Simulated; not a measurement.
SmP:
```
CELL_PARAMETERS angstrom
      0.00000     2.87030     2.87030
      2.87030     0.00000     2.87030
      2.87030     2.87030     0.00000
ATOMIC_POSITIONS crystal
  Sm 0.00000 0.00000 0.00000
  P  0.50000 0.50000 0.50000
```
The run is spin-polarised, in the one order tried: ferromagnetic.

This is the PBEsol-relaxed structure.

### Question
All from plane-wave PAW PBEsol, unless another level is named. Predict the Bader charges.

### Answer
Sm +1.43, P -1.43 e.

Space group Fm-3m (rock salt). The workflow started from an entry of the Crystallography Open Database (COD). Its standing as an ambient phase is unchecked. The PBEsol relaxation kept the symmetry of its start; whether a distortion lowers the energy is not shown. Spin order of the final state: ferromagnetic, the only order run, not a proven ground state. The cell computed holds one magnetic atom, so no antiferromagnetic order was within reach. The 4f shell is in the valence, and the state reached may lie above the lowest one. No Hubbard U is applied. Spin–orbit coupling is left out wherever it is not named.

Potentials: the later of the program's two PAW sets.
